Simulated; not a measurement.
SiGe:
```cif
data_Ge2Si2
_chemical_formula_sum 'Si2 Ge2'
_space_group_name_H-M_alt 'P63mc'
_space_group_IT_number 186
_space_group_name_Hall 'P 6c -2c'
_cell_length_a 3.90074
_cell_length_b 3.90074
_cell_length_c 6.44222
_cell_angle_alpha 90.000
_cell_angle_beta 90.000
_cell_angle_gamma 120.000
loop_
_atom_site_label
_atom_site_type_symbol
_atom_site_symmetry_multiplicity
_atom_site_Wyckoff_symbol
_atom_site_fract_x
_atom_site_fract_y
_atom_site_fract_z
_atom_site_occupancy
Si1 Si 2 b 0.33333 0.66667 0.37456 1
Ge1 Ge 2 b 0.33333 0.66667 0.00044 1
```

Relaxed at zero pressure with the unnamed program at the PBEsol level (PAW).

### Question
The volume is raised by 9 % and shape and atoms relax at that volume. What pressure results, and how do the axes share the change?

### Answer
-5.7 GPa; a 2.9 %, b 2.9 %, c 2.9 %; the energy rises by 37 meV/atom.

### Question
The gap sampled on the k-mesh is 0.35 eV before. And after?

### Answer
0.17 eV.

### Question
Give the new structure.

### Answer

Space group P6₃mc (No. 186); a = b = 4.0156 Å, c = 6.6259 Å, α = β = 90.00°, γ = 120.00°

| atom | site | symmetry | x | y | z |
|---|---|---|---|---|---|
| Si | 2b | 3m. | 0.3333 | 0.6667 | 0.3748 |
| Ge | 2b | 3m. | 0.3333 | 0.6667 | 0.0002 |

The phase is kept; no other phase was compared at this pressure.

Space group P6_3mc (wurtzite). The workflow started from a Materials Project entry (that database holds measured and hypothetical structures alike); the Crystallography Open Database copy checked does not list it. Its standing as an ambient phase is unchecked. Symmetry was held in the PBEsol relaxation; of distortions, only those at the zone centre were tested. Spin–orbit coupling is left out wherever it is not named.

Potentials: the earlier of the program's two PAW sets. The files were generated under PBE; for other functionals the program regenerates the frozen cores, and for LDA and PBEsol the local potential too.
